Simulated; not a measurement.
A starting guess for SnSe2:

```xyz
6
Lattice="3.3857 0.0000 0.0000 -1.6928 2.9321 0.0000 0.0000 0.0000 13.1689" Properties=species:S:1:pos:R:3 pbc="T T T"
Sn     0.0000     1.9547     3.2922
Sn     1.6928     0.9774     9.8767
Se     0.0000     1.9547     8.2635
Se     1.6928     0.9774     1.6790
Se     1.6928     0.9774     4.9054
Se     0.0000     1.9547    11.4899
```

**Question.** What pressure and largest force component does PBE in a plane-wave PAW code find here?

**Answer.** 30.2 GPa and 3.27 eV/Å.

**Question.** Cell and atoms are relaxed under the start's symmetry. What changes?

**Answer.** The volume grows by 17.3 % and the energy changes by -590 meV/atom; space group P6_3/mmc. Structure at the end of this first relaxation, on a coarse k-mesh:
```xyz
6
Lattice="3.9088 0.0000 0.0000 -1.9544 3.3851 0.0000 0.0000 0.0000 11.5904" Properties=species:S:1:pos:R:3 pbc="T T T"
Sn     0.0000     2.2567     2.8976
Sn     1.9544     1.1284     8.6928
Se     0.0000     2.2567     6.9493
Se     1.9544     1.1284     1.1541
Se     1.9544     1.1284     4.6411
Se     0.0000     2.2567    10.4363
```

The cell is a constructed one: a structure type filled with these elements; neither database checked (COD, Materials Project) lists it. COD files the formula under space group No. 164, 217, so this cell is another polymorph or a model. Its standing as an ambient phase is unchecked. The cell was relaxed with PBE under the symmetry of its start; whether a distortion lowers the energy is not shown. The start is layered, but its layers close up in the relaxation (c shrinks from 13.17 to 11.59 Å while a grows), so the end structure is not one of well-separated, weakly bound layers. No dispersion correction was used. Spin–orbit coupling is left out wherever it is not named.

Potentials: the later of the program's two PAW sets.
